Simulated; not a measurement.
Input:

Input:
```yaml
crystal:
  lattice:
    - [3.3967333835, 0.0, 0.0]
    - [-1.6983666917, 2.9416574, 0.0]
    - [0.0, 0.0, 38.0]
  periodic: [true, true, false]
  atoms:
    - { symbol: S, position: [0.3333333333, 0.6666666667, 0.4259800962] }
    - { symbol: Hf, position: [0.6666666667, 0.3333333333, 0.4664653334] }
    - { symbol: N, position: [0.0, 0.0, 0.5] }
    - { symbol: Hf, position: [0.3333333333, 0.6666666667, 0.5335346666] }
    - { symbol: S, position: [0.6666666667, 0.3333333333, 0.5740199038] }
kpoints:
  mp_grid: { grid: [24, 24, 1] }
hamiltonian:
  xc: r2scan
  dispersion: d4
  pseudopotentials: { kind: paw }
scf:
  occupations: { method: gaussian, width: 0.05 }
checkpoint: { read: metal.run }
output: { write_density: true, elf: true, volumetric_format: npy }
```

Output (shortened):

```
Pseudopotential: S, paw, valence charge 6
Pseudopotential: Hf, paw, valence charge 26
Pseudopotential: N, paw, valence charge 5
Functional definition: r2SCAN
Crystal: 5 atoms, lattice volume = 379.697 Å³
Basis set: ecut = 500 eV, 9703 PW (Γ), exchange–correlation on 100×100×1152 points (64 copies of the dense FFT grid, shifted against one another)
Bands: 42, of which v1, the nominal top of the filled ones, is band 35 counted from 1 (34 counted from 0)
Symmetry: 12 space group operations
Space group: P-3m1 (ITA 164), of the structure as read, at distance tolerance 7.2e-5 Å
k-points: 61 of 576
Stability of the state it starts from, as read at its close in the unpolarized treatment …
iter 1 solved again at ethr=2.02e-7 eV; its pass at ethr=3.10e-3 eV (dr2=1.40e-4 eV) is discarded
SCF iter   1: F=—  HF=-33671.614500 eV  |F-HF|=—  |Δ(HF+E_count)|=         —  Δρ=1.94e-6  dr2=2.40e-8  dr2_τ=3.11e-9  ethr=2.02e-7  ⟨swp⟩=6.5  Hψ=30428  notcnv=0
preconditioner: auto → LDOS
SCF iter   2: F=—  HF=-33671.614663 eV  |F-HF|=—  |Δ(HF+E_count)|=   1.63e-4  Δρ=3.38e-6  dr2=8.46e-8  dr2_τ=8.09e-9  ethr=3.48e-11  ⟨swp⟩=15.1  Hψ=16996  notcnv=0
SCF iter   3: F=-33671.614663 eV  HF=-33671.614663 eV  |F-HF|=6.88e-9  |Δ(HF+E_count)|=   1.60e-8  Δρ=1.20e-6  dr2=9.22e-9  dr2_τ=1.28e-9  ethr=3.48e-11  ⟨swp⟩=2.2  Hψ=8874  notcnv=0
SCF 1 converged in 3 iterations: F = -33671.614663 eV  dr2 = 9.22e-9
SCF converged after 3 iterations
Stability not checked: this state was not tested for a lower state beside it, because too few of the mixer's solves of this state at the end of the SCF gave a …
Free energy (F): -33671.614663 eV
Harris-Foulkes:  -33671.614663 eV  (|F-HF|=6.88e-9)
Internal energy: -33671.612528 eV  (E = F + TS)
E sigma→0 (E₀):  -33671.613596 eV
Entropy (-TS):   -0.002135 eV (-0.427 meV/atom)
Fermi energy:    -5.618426 eV
--- Per-component energies (eV) ---
  E_band       = -1552.291582
  E_kinetic    = 1191.830611
  E_local      = -337689.771337  (includes V_loc(G=0)·N_el)
  E_nonlocal   = -2394.792208
  E_hartree    = 167672.437459
  E_xc         = -811.767513
  E_vxc        = -862.579558  (∫ρ·V_xc dr)
  E_paw        = -15250.903264  (= ΣΔE_a)
  E_vpaw       = 2815.549123  (= ΣTr[D̂ρ^β])
  E_aug_tail   = 0.000017  (compensation charges beyond the density's cutoff)
  E_vtau       = 42.627496  (kinetic-family band-sum trace: ∫τ·v_τ [+ j·A + Jᵃ·Aᵃ] dr)
  E_ewald      = 153611.339677
  E_disp       = -0.379914  (pairwise vdW)
  E_core_change = 0.393946  (= ΣΔE_core)
  E_smearing   = -0.002135  (= −TS)
  E_closure    =  0.000000  (closes the sum)
  Σ components = -33671.614663   (vs F -33671.614663, Δ=0.00e0)
  [band-id]    e_kinetic+e_local+e_nonlocal+2·e_hartree+e_vxc+e_vpaw+e_augmentation_tail+e_vtau = -1552.260940   (vs E_band -1552.291582, Δ=3.06e-2)
--- Band table (eV; the first three rows and the last of 61) ---
  k-point 0: bands = ["-69.9930", "-69.9651", "-38.2852", "-37.9006", "-37.9006", "-37.8919", "-37.8501", "-37.8501", "-22.4717", "-19.7571", "-19.4926", "-18.4106", "-18.4106", "-18.4053", "-18.3820", "-18.3820", "-18.3800", "-18.3735", "-18.3598", …
  k-point 1: bands = ["-69.9926", "-69.9649", "-38.2829", "-37.9178", "-37.9029", "-37.8816", "-37.8563", "-37.8507", "-22.4549", "-19.7413", "-19.4887", "-18.4101", "-18.4099", "-18.4049", "-18.3833", "-18.3818", "-18.3797", "-18.3713", "-18.3600", …
  k-point 2: bands = ["-69.9914", "-69.9643", "-38.2762", "-37.9467", "-37.9096", "-37.8779", "-37.8697", "-37.8528", "-22.4064", "-19.6953", "-19.4761", "-18.4084", "-18.4078", "-18.4035", "-18.3852", "-18.3810", "-18.3788", "-18.3685", "-18.3607", …
  k-point 60: bands = ["-69.9587", "-69.9587", "-38.2333", "-38.2076", "-38.2076", "-38.0585", "-37.9277", "-37.9277", "-21.7126", "-18.7650", "-18.7650", "-18.3971", "-18.3971", "-18.3822", "-18.3711", "-18.3711", "-18.3660", "-18.3660", "-18.3625", …
  the weakly bound empty levels are not read free of the cell's end (no_gap_told)
```

Cost: around 2.1 core-minutes (rough) on shared cores.

The layer was typed in or built on a layer type; whether it exists free-standing was not checked. Symmetry was held in the r²SCAN+D4 relaxation; its stability against distortions is not shown here. No spin polarisation was allowed. With an odd number of electrons in the cell and no spin polarisation, the count alone makes it a metal. Scalar-relativistic: spin–orbit coupling is off unless named, which matters more the heavier the elements.

Potentials: the later of the program's two PAW sets.

The program is a plane-wave DFT code.
